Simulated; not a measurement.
YbSi₂Rh₂:
```yaml
crystal:
  lattice:
    - [-2.02119, 2.02119, 4.96842]
    - [2.02119, -2.02119, 4.96842]
    - [2.02119, 2.02119, -4.96842]
  atoms:
    - { symbol: Yb, position: [0.00000, 0.00000, 0.00000] }
    - { symbol: Si, position: [0.62419, 0.62419, 0.00000] }
    - { symbol: Si, position: [0.37581, 0.37581, 0.00000] }
    - { symbol: Rh, position: [0.25000, 0.75000, 0.50000] }
    - { symbol: Rh, position: [0.75000, 0.25000, 0.50000] }
```

Relaxed with r²SCAN. Special points in fractions of this cell's reciprocal vectors: Γ (0.000, 0.000, 0.000); X (0.000, 0.000, 0.500); P (0.250, 0.250, 0.250); N (0.000, 0.500, 0.000); M (0.500, 0.500, -0.500); S (0.291, 0.709, -0.291); S0 (-0.291, 0.291, 0.291); R (-0.083, 0.083, 0.500); G (0.500, 0.500, -0.083).

Problem. List the band energies nearest the Fermi level at these points for r²SCAN with spin–orbit coupling in a plane-wave PAW code.

Solution. In eV from the Fermi level; about four levels below and three above (degenerate sets whole), none deeper than 8.9 eV; points with the same levels are listed once.

| k | below | above |
|---|---|---|
| Γ | -0.15 -0.15 -0.11 -0.11 | 0.03 0.03 0.39 0.39 |
| X | -0.16 -0.16 -0.15 -0.15 | 0.59 0.59 0.96 0.96 |
| P | -0.16 -0.16 -0.15 -0.15 | 0.82 0.82 0.84 0.84 |
| N | -0.16 -0.16 -0.10 -0.10 | 0.43 0.43 2.38 2.38 |
| M | -0.20 -0.20 -0.16 -0.16 | 0.01 0.01 0.02 0.02 |
| S | -0.19 -0.19 -0.16 -0.16 | 0.48 0.48 0.64 0.64 |
| R | -0.15 -0.15 -0.10 -0.10 | 0.59 0.59 1.19 1.19 |

Space group I4/mmm. The first step of the workflow began from a Materials Project structure, measured or hypothetical; the Crystallography Open Database copy checked does not list it. Its standing as an ambient phase is unchecked. Symmetry was held in the r²SCAN relaxation; its stability against distortions is not shown here. The run is not spin-polarised. The 4f shell is in the valence. No Hubbard U is applied.

Potentials: the later of the program's two PAW sets.
